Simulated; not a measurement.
YN:
```yaml
crystal:
  lattice:
    - [0.00000, 2.45300, 2.45300]
    - [2.45300, 0.00000, 2.45300]
    - [2.45300, 2.45300, 0.00000]
  atoms:
    - { symbol: Y, position: [0.00000, 0.00000, 0.00000] }
    - { symbol: N, position: [0.50000, 0.50000, 0.50000] }
```

Relaxed with PBE. Special points in fractions of this cell's reciprocal vectors: Γ (0.000, 0.000, 0.000); X (0.500, 0.000, 0.500); U (0.625, 0.250, 0.625); K (0.375, 0.375, 0.750); L (0.500, 0.500, 0.500); W (0.500, 0.250, 0.750).

Task: List the band energies nearest the valence-band maximum at these points for plane-wave PAW PBE with spin–orbit coupling.

Result: In eV from the valence-band maximum; about four levels below and three above (degenerate sets whole), none deeper than 8.9 eV; points with the same levels are listed once.

```csv
k,below,above
Γ,0.00 0.00 0.00 0.00,3.09 3.09 3.09 3.09
X,-0.46 -0.46 -0.37 -0.37,0.19 0.19 6.77 6.77
U,-1.62 -1.62 -1.31 -1.31,2.43 2.43 6.19 6.19
L,-2.24 -2.24 -2.24 -2.24,5.62 5.62 6.27 6.27
W,-1.63 -1.63 -1.50 -1.50,3.94 3.94 3.97 3.97
```

Space group Fm-3m (rock salt). The PBE relaxation kept the symmetry of its start. The run is not spin-polarised.

Potentials: the later of the program's two PAW sets.
